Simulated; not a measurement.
Relaxed-ion elastic tensor of BaTiO3 in space group R3m (No. 160; Ba on 3a, Ti on 3a, O on 9b) in GPa (Voigt order), PBEsol in a plane-wave PAW code; density 6.10 g/cm³, 12.70 Å³ per atom.

```
  265   78.9   42.0  -42.6    0.0    0.0
 78.9    265   42.0   42.6    0.0    0.0
 42.0   42.0    249    0.0    0.0    0.0
-42.6   42.6    0.0   43.2    0.0    0.0
  0.0    0.0    0.0    0.0   43.2  -42.6
  0.0    0.0    0.0    0.0  -42.6   93.2
```

### Question
Is the crystal mechanically stable?

### Answer
Yes: the smallest eigenvalue of C is 18.8 GPa.

### Question
Work out the Voigt, Reuss and Hill averages.

### Answer
K_V = 123, K_R = 122, K_H = 122; G_V = 77.0, G_R = 37.8, G_H = 57.4 GPa.

### Question
Give Young's modulus, Poisson's ratio, Pugh's ratio and the universal anisotropy index.

### Answer
E = 9KG/(3K + G) = 149 GPa; ν = 0.30; K/G = 2.13 (ductile by the Pugh limit of 1.75); A_U = 5G_V/G_R + K_V/K_R − 6 = 5.19.

### Question
Estimate the sound speeds and the Debye temperature.

### Answer
v_l = √((K + 4G/3)/ρ) = 5710 m/s, v_t = √(G/ρ) = 3070 m/s, mean 3430 m/s; Θ = (h/k)(3n/4πV)^(1/3) v_m = 437 K.

### Question
How much does each axis shrink under pressure?

### Answer
Linear compressibilities β_i = Σ_j S_ij (j = 1 to 3): x 2.5, y 2.5, z 3.2 per TPa.

This is a known low-temperature phase of the composition, computed here at zero pressure and temperature. The cell was relaxed with PBEsol under the symmetry of its start; its stability against distortions is not shown here. The run is not spin-polarised. Spin–orbit coupling is left out wherever it is not named.

Potentials: the earlier of the program's two PAW sets. The files were generated under PBE; for other functionals the program regenerates the frozen cores, and for LDA and PBEsol the local potential too.
